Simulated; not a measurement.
Relaxed Cu₃N (ReO3 type, space group Pm-3m):

```
CELL_PARAMETERS angstrom
      7.65373     0.00000     0.00000
      3.82686     3.82686     0.00000
      0.00000     0.00000     3.82686
ATOMIC_POSITIONS crystal
  N  0.00000 0.00000 0.00000
  N  0.50000 0.00000 0.00000
  Cu 0.25000 0.00000 0.00000
  Cu 0.75000 0.00000 0.00000
  Cu 0.00000 0.00000 0.50000
  Cu 0.50000 0.00000 0.50000
  Cu 0.75000 0.50000 0.00000
  Cu 0.25000 0.50000 0.00000
```

The atoms are displaced by Q × the pattern below (from a DFPT mode at M = (0.5, 0.5, 0.0), largest move 1; Q in Å), at fixed cell. It is one choice among 2 degenerate patterns. (q is in reciprocal vectors of the primitive cell; the cell shown is doubled to hold the pattern.)

| atom | x | y | z |
|---|---|---|---|
| N1 | 0.000 | -0.032 | 0.000 |
| N2 | 0.000 | 0.032 | 0.000 |
| Cu5 | 0.000 | 1.000 | 0.000 |
| Cu6 | 0.000 | -1.000 | 0.000 |

Atoms not listed stay in place.

Level of theory: PBE (plane waves to 420 eV, PAW, scalar-relativistic). k mesh 9×9×9 (Γ-centred), Fermi-Dirac smearing 0.05 eV. E stands for the smeared free energy. Cu3N is run without spin polarisation. Cu3N was relaxed with its symmetry unable to fall. The zero of ΔE is the undisplaced structure.

```json
[
 {"Q (Å)": "-0.1000", "ΔE (meV/cell)": "18.1"},
 {"Q (Å)": "-0.0833", "ΔE (meV/cell)": "12.5"},
 {"Q (Å)": "-0.0667", "ΔE (meV/cell)": "8.0"},
 {"Q (Å)": "-0.0500", "ΔE (meV/cell)": "withheld"},
 {"Q (Å)": "-0.0333", "ΔE (meV/cell)": "2.0"},
 {"Q (Å)": "-0.0167", "ΔE (meV/cell)": "0.5"},
 {"Q (Å)": "0.0000", "ΔE (meV/cell)": "0.0"},
 {"Q (Å)": "0.0167", "ΔE (meV/cell)": "0.5"},
 {"Q (Å)": "0.0333", "ΔE (meV/cell)": "2.0"},
 {"Q (Å)": "0.0500", "ΔE (meV/cell)": "withheld"},
 {"Q (Å)": "0.0667", "ΔE (meV/cell)": "8.0"},
 {"Q (Å)": "0.0833", "ΔE (meV/cell)": "12.5"},
 {"Q (Å)": "0.1000", "ΔE (meV/cell)": "18.1"}
]
```

Task: Fit an even polynomial form (powers 2, 4) to the given rows and predict ΔE at Q = 0.0500.

Result: Least squares on the 11 given rows: ΔE = (1788)·Q² + (2167)·Q⁴, in meV/cell with Q in Å; root-mean-square residual 0.01 meV/cell. At 0.0500 the fit gives 4.5 meV/cell; the calculation gives 4.5 meV/cell, the same to the digits shown. The quadratic term alone would give 4.5 meV/cell.

(A displaced cell: forces are minus the slopes of the energy, force constants its curvatures, and phonons follow from these.)
